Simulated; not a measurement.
Molecular dynamics on a 1×1×1 supercell (4 atoms) of MgCdS2 (ordering on rocksalt), relaxed with r2SCAN. Forces come from PBEsol in a plane-wave code: a Nosé-Hoover thermostat at fixed volume, 300 K, steps of 2 fs. Classical nuclei, no spin polarisation; a few dozen steps show the first response, not equilibrium. The structure comes from a prototype and may be hypothetical.

```yaml
crystal:
  lattice:
    - [1.8867760225, 1.0893306445, 6.1682546546]
    - [-1.8867760225, 1.0893306445, 6.1682546546]
    - [0.0, -2.1786612889, 6.1682546546]
  atoms:
    - { symbol: Mg, position: [1.0, 0.0, 0.0] }
    - { symbol: Cd, position: [0.5, 0.5, 0.5] }
    - { symbol: S, position: [0.2541074848, 0.2541074848, 0.2541074848] }
    - { symbol: S, position: [0.7458925152, 0.7458925152, 0.7458925152] }
kpoints:
  mp_grid: { grid: [4, 4, 4] }
hamiltonian:
  xc: pbesol
scf:
  occupations: { method: fermi_dirac, width: 0.026 }
md:
  ensemble: nvt_nose_hoover
  temperature: 300
  timestep: 2.0
  n_steps: 40
  initial_velocities: maxwell_boltzmann
  seed: 6942
```

Command: `dft run input.yaml --threads 4 --pin off --max-ram 3686MiB --backend cpu --events-out ev --progress --plain --runs-dir out`. Wall time 43 s on 4 threads of Arm Neoverse V1 (shared host); peak host memory 0.47 GiB.

Problem. How do temperature and energy develop?

Solution. The temperature starts at 300 K, is lowest at step 16 (49 K, 32 fs) and ends at 157 K. The thermostat hasn't had time to restore it. The atoms start on their lattice sites with kinetic energy alone, so much of it first passes into potential energy. By the last step the atoms have moved 0.10 Å in the root mean square, the drift of the whole cell taken out, 0.14 Å at most.
```csv
step,t (fs),T (K),free energy F from step 0 (meV/atom),kinetic energy (meV/atom),largest force (eV/Å)
0,0,300,0.0,29.1,0.08
1,2,296,0.4,28.7,0.14
2,4,287,1.2,27.9,0.20
3,6,276,2.4,26.7,0.26
4,8,260,3.8,25.3,0.33
5,10,242,5.6,23.5,0.39
6,12,222,7.6,21.5,0.45
7,14,200,9.8,19.3,0.51
8,16,176,12.1,17.1,0.57
9,18,152,14.4,14.8,0.63
10,20,129,16.7,12.5,0.67
11,22,108,18.8,10.5,0.72
12,24,89,20.7,8.6,0.76
13,26,72,22.3,7.0,0.78
14,28,60,23.5,5.8,0.80
15,30,52,24.3,5.0,0.81
16,32,49,24.7,4.7,0.81
17,34,50,24.6,4.8,0.80
18,36,55,24.1,5.3,0.78
19,38,64,23.2,6.2,0.75
20,40,77,22.1,7.5,0.70
21,42,92,20.6,8.9,0.65
22,44,109,19.1,10.6,0.60
23,46,127,17.5,12.3,0.56
24,48,145,15.9,14.0,0.52
25,50,161,14.4,15.6,0.48
26,52,176,13.2,17.1,0.44
27,54,189,12.1,18.3,0.40
28,56,199,11.4,19.3,0.36
29,58,206,11.0,19.9,0.33
30,60,209,10.9,20.3,0.32
31,62,210,11.1,20.4,0.37
32,64,208,11.5,20.2,0.44
33,66,204,12.2,19.8,0.50
34,68,198,13.1,19.2,0.55
35,70,191,14.1,18.5,0.60
36,72,183,15.1,17.7,0.64
37,74,175,16.2,17.0,0.68
38,76,168,17.2,16.2,0.70
39,78,161,18.0,15.6,0.72
40,80,157,18.8,15.2,0.74
```

Positions (Å) and forces (eV/Å) at step 40:
```
Mg   1.905   1.018   6.137     0.034   0.159   0.141
Cd  -0.013   0.018   9.258     0.138  -0.123  -0.219
S    0.091  -0.070   4.619    -0.222   0.095   0.695
S   -0.059   0.059  13.888     0.051  -0.132  -0.618
```
